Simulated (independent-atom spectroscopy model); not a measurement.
Simulated: angle-resolved photoelectron peak ratio of a uniform film on a substrate, with effective attenuation lengths from TPP-2M inelastic mean free paths (nominal band gaps) corrected for elastic scattering by the single-scattering albedo, Dirac-Hartree-Slater cross sections, magic-angle geometry in the dipole approximation. Angles are from the surface normal. Film MgO (3.36 g/cm³) on Si (2.33 g/cm³), photon energy 1486.7 eV, peaks Mg 1s (film) and Si 2s (substrate).

Attenuation lengths: 0.559 nm for the film peak in the film, 2.78 nm for the substrate peak in the film and 2.75 nm in the substrate.

Problem. The model is R = R∞·[1 − exp(−d/(L_f cos θ))]/exp(−d/(L_s cos θ)), with L_f and L_s the lengths of the film and substrate peaks in the film, and R∞ = 2.450 the ratio of the two bulk signals. How thick is the film?

| emission angle (°) | film/substrate ratio |
| --- | --- |
| 0 | 4.11 |
| 10 | 4.16 |
| 20 | 4.31 |
| 30 | 4.59 |
| 40 | 5.07 |
| 45 | 5.44 |
| 50 | 5.93 |
| 55 | 6.64 |

Solution. d = 1.6 nm. At normal emission 1 − exp(−d/L_f) = 0.943 and exp(−d/L_s) = 0.562, which gives R ≈ 4.11.
